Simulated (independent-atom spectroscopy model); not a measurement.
Angle-resolved photoemission from 16 nm VO₂ on Si

Calculated: angle-resolved photoelectron peak ratio of a uniform film on a substrate, with effective attenuation lengths from TPP-2M inelastic mean free paths (nominal band gaps) corrected for elastic scattering by the single-scattering albedo, Dirac-Hartree-Slater cross sections, magic-angle geometry in the dipole approximation. Angles are from the surface normal. Film VO₂ (4.12 g/cm³) on Si (2.33 g/cm³), photon energy 5414.7 eV, peaks V 2s (film) and Si 1s (substrate).

Attenuation lengths: 7.03 nm for the film peak in the film, 5.45 nm for the substrate peak in the film and 6.42 nm in the substrate.

The ratio is R = R∞·[1 − exp(−d/(L_f cos θ))]/exp(−d/(L_s cos θ)), with L_f and L_s the first two lengths and R∞ = 0.2381 the ratio of the bulk signals, which holds the third.

```
emission angle (°)  film/substrate ratio
                 0                  4.03
                10                  4.23
                20                  4.94
                30                  6.55
                40                  10.4
                45                  14.5
                50                  22.3
                55                  39.0
```
